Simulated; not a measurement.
Given:

Bi$_{2}$KTe$_{3}$:
```yaml
crystal:
  lattice:
    - [4.70047, 0.00000, 0.00000]
    - [-2.35023, 4.07072, 0.00000]
    - [0.00000, 0.00000, 11.06836]
  atoms:
    - { symbol: Te, position: [0.33333, 0.66667, 0.70106] }
    - { symbol: Bi, position: [0.66667, 0.33333, 0.84279] }
    - { symbol: Te, position: [0.00000, 0.00000, 0.00000] }
    - { symbol: Bi, position: [0.33333, 0.66667, 0.15721] }
    - { symbol: Te, position: [0.66667, 0.33333, 0.29894] }
    - { symbol: K, position: [0.00000, 0.00000, 0.50000] }
```

This is the PBE+D3(BJ)-relaxed structure.

Task: All from plane-wave PAW PBE+D3(BJ), unless another level is named. Estimate the formation energy from the elements (no fitted shifts).

Result: -0.41 eV/atom.

Task: And the density of states at the Fermi level?

Result: 0.48 states/eV per atom (mean over ±0.08 eV).

Task: Next, the gap with spin–orbit coupling?

Result: none (metallic).

Space group P-3m1. A made-up cell: these elements were put on the sites of a structure type; neither database checked (COD, Materials Project) lists it. Whether it is the stable phase at ambient conditions was not checked. Symmetry was held in the PBE+D3(BJ) relaxation; of distortions, only those at the zone centre were tested. With an odd number of electrons in the cell and no spin polarisation, the count alone makes it a metal. The references are the lowest solids computed at this level, not always the standard phases. Scalar-relativistic: spin–orbit coupling is off unless named, which matters more the heavier the elements.

Potentials: the later of the program's two PAW sets.
